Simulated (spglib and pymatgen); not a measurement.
## ZrRh in Pm-3m

Space group Pm-3m (No. 221); a = b = c = 3.283 Å, α = β = γ = 90.00°

```
atom  site  symmetry       x       y       z
----  ----  --------  ------  ------  ------
Zr      1b      m-3m  0.5000  0.5000  0.5000
Rh      1a      m-3m  0.0000  0.0000  0.0000
```

All Zr atoms are moved by 0.15 Å along [110], the rest is kept.

Task: Which space group has the crystal after this change?

Result: Orthorhombic, point group mm2 (order 4, from 48), Pearson symbol oS4. Sites in one of the equivalent settings:

Space group Amm2 (No. 38); a = 3.2827 Å, b = c = 4.6425 Å, α = β = γ = 90.00°

| atom | site | symmetry | x | y | z |
|---|---|---|---|---|---|
| Zr | 2b | mm2 | 0.5000 | 0.5000 | 0.0323 |
| Rh | 2a | mm2 | 0.0000 | 0.0000 | 0.0000 |

Coordinates from mp-2808 of the Materials Project (computed, not measured). (spglib and pymatgen; tolerance 0.01 Å.)
